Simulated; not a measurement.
In PBEsol in a plane-wave PAW code, ZnS in the NiAs type structure (P6_3/mmc) relaxes to a = 3.565 Å, c = 5.816 Å. Zn has 6 nearest neighbours from 2.52 Å (octahedral); S has 6 nearest neighbours from 2.52 Å (trigonal prismatic). Against the elements it lies at -0.53 eV/atom, with no fitted shifts.

It is gapped at this level: 0.27 eV (indirect). The valence maximum lies on the Γ–M line, 38 % of the way from Γ and the conduction minimum at K (2 equivalent valleys). The screened hybrid HSE06 puts the gap at 1.49 eV. The electron mass is 0.20, 0.30, 0.30 mₑ (principal values). The hole mass is 0.19, 1.0, 3.8 mₑ (principal values).

An equation-of-state fit gives a bulk modulus of 985 kbar. The relaxed-ion elastic constants in GPa are C11 = 142, C12 = 85.0, C13 = 63.6, C33 = 182, C44 = 1.9. Perturbation theory gives ε∞ = 10.6 (xx = yy), 11.6 (zz). Letting the ions move raises it to ε0 = 36.5 (xx = yy), 131 (zz). Born charges are Zn +2.98, S -2.98 e. The phonon dispersion is unstable, down to 46i cm⁻¹. Without the LO–TO term the highest mode at Γ lies at 8.77 THz.

The start of the workflow was typed in or built on a structure type; neither database checked (COD, Materials Project) lists it. It is not the phase usual at ambient conditions (space group No. 186, 216). The cell was relaxed with PBEsol under the symmetry of its start; phonons show weakly imaginary modes. The references are the lowest solids computed at this level, not always the standard phases.

Potentials: the earlier of the program's two PAW sets. The files were generated under PBE; for other functionals the program regenerates the frozen cores, and for LDA and PBEsol the local potential too.
